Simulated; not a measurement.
MgSe:
```xyz
4
Lattice="4.2219 0.0000 0.0000 -2.1109 3.6563 0.0000 0.0000 0.0000 6.8147" Properties=species:S:1:pos:R:3 pbc="T T T"
Mg     2.1109     1.2188     3.3950
Mg     0.0000     2.4375     6.8023
Se     2.1109     1.2188     5.9752
Se     0.0000     2.4375     2.5679
```

Relaxed with r²SCAN. Special points in fractions of this cell's reciprocal vectors: Γ (0.000, 0.000, 0.000); M (0.500, 0.000, 0.000); K (0.333, 0.333, 0.000); A (0.000, 0.000, 0.500); L (0.500, 0.000, 0.500); H (0.333, 0.333, 0.500).

### Question
List the band energies nearest the valence-band maximum at these points for r²SCAN with spin–orbit coupling in a plane-wave PAW code.

### Answer
In eV from the valence-band maximum; about four levels below and three above (degenerate sets whole), none deeper than 8.9 eV; points with the same levels are listed once.

```tsv
k	below	above
Γ	-0.05 -0.05 0.00 0.00	3.25 3.25 4.51 4.51
M	-1.07 -1.07 -0.52 -0.52	4.62 4.62 5.12 5.12
K	-1.51 -1.43 -1.38 -1.38	4.71 4.71 7.21 7.21
A	-0.28 -0.28 -0.28 -0.28	4.75 4.75 4.75 4.75
L	-0.86 -0.86 -0.86 -0.86	4.50 4.50 4.50 4.50
H	-0.70 -0.70 -0.63 -0.63	5.57 5.57 5.58 5.58
```

Space group P6_3mc (wurtzite). The first step of the workflow began from a Materials Project structure, measured or hypothetical; the Crystallography Open Database copy checked does not list it. COD files the formula under space group No. 225, so this cell is another polymorph or a model. Its standing as an ambient phase is unchecked. The r²SCAN relaxation kept the symmetry of its start; its stability against distortions is not shown here.

Potentials: the later of the program's two PAW sets.
